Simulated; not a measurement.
**ZnCd₂Se₂S and its competing phases**

The calculation used an electronic-structure code, DFT PBE, scalar-relativistic, plane waves, PAW. Settings: cutoff 420 eV, Γ-centred meshes spaced at most about 0.3 Å⁻¹, and about 0.25 Å⁻¹ or finer for metals (2π included), Gaussian smearing. No spin polarisation.

Formation energies are uncorrected and refer to the elements' standard structures at the same level.

These are static total energies at zero pressure. The reference forms of S and Se are held partly by dispersion forces, which this level lacks.

The competitors are the elements and 20 reference phases of this chemical system (from databases or known types, among them Cd2S, Cd2SeS, CdS, CdS2, CdSe, CdSe2, Zn2SeS, Zn3Cd), relaxed at the same level; other known phases may be missing.

The candidate was reached from: LiSmCu2P2 type (P-3m1).

```xyz
6
Lattice="3.9030 0.0000 0.0000 -1.9515 3.3801 0.0000 0.0000 0.0000 9.6413" Properties=species:S:1:pos:R:3 pbc="T T T"
Zn    0.0000    0.0000    4.8206
Cd    1.9515    1.1267    8.0604
Cd    0.0000    2.2534    1.5808
Se    1.9515    1.1267    3.3303
Se    0.0000    2.2534    6.3110
S     0.0000    0.0000    0.0000
```

Question: Where does it stand against these competitors?

Answer: Not stable. Its formation energy is -0.461 eV/atom. The lowest competing mixture at this composition is this:

```
phase      space group             source  share of atoms  ΔE_f (eV/atom)
 CdSe  F-43m (No. 216)  Materials Project          0.6667          -0.633
  ZnS  F-43m (No. 216)                COD          0.3333          -0.822
```

The mixture lies at -0.696 eV/atom, and the candidate lies 0.23 eV/atom above it. The candidate matches no cell in the subsets of the Crystallography Open Database and the Materials Project at hand. A phase this far over the hull is unlikely to be made.
